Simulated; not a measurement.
```yaml
crystal:
  lattice:
    - [4.2888479727, 0.0, 0.0]
    - [0.0, 4.2888479727, 0.0]
    - [0.0, 0.0, 4.2888479727]
  atoms:
    - { symbol: Pa, position: [0.0, 0.0, 0.0], spin: 2.0 }
    - { symbol: Si, position: [0.0, 0.5, 0.5] }
    - { symbol: Si, position: [0.5, 0.5, 0.0] }
    - { symbol: Si, position: [0.5, 0.0, 0.5] }
basis:
  ecutwfc: 420
  ecutrho_ratio: 4
kpoints:
  mp_grid: { grid: [8, 8, 8] }
hamiltonian:
  xc: lda
scf:
  occupations: { method: gaussian, width: 0.05 }
output:
  forces: true
  stress: true
  eigenvalues: true
  populations: true
magnetization:
  spin_polarized: true
```

Task: What does this input ask for?

Result: It asks for a single-point calculation of PaSi3 with LDA (scalar-relativistic), a cutoff of 420 eV (density cutoff 4 times that), a Γ-centred 8×8×8 mesh and Gaussian smearing of 0.05 eV, with collinear spin, starting moments 2.00, 0.00, 0.00, 0.00 μB on the atoms in order. Forces, stress and eigenvalues are wanted, and also Löwdin populations.

Task: How large is the problem?

Result: 25 valence electrons, 1551 plane waves at Γ, 48 symmetry operations and 35 irreducible k-points; it took 9 SCF iterations in all.

The start was a prototype's sites filled with these elements, not a measured cell.

Time and hardware: the LDA single point behind this (4 atoms in its input) needed 6.9 s of wall time on 4 threads (processor not recorded). The program was a development build.
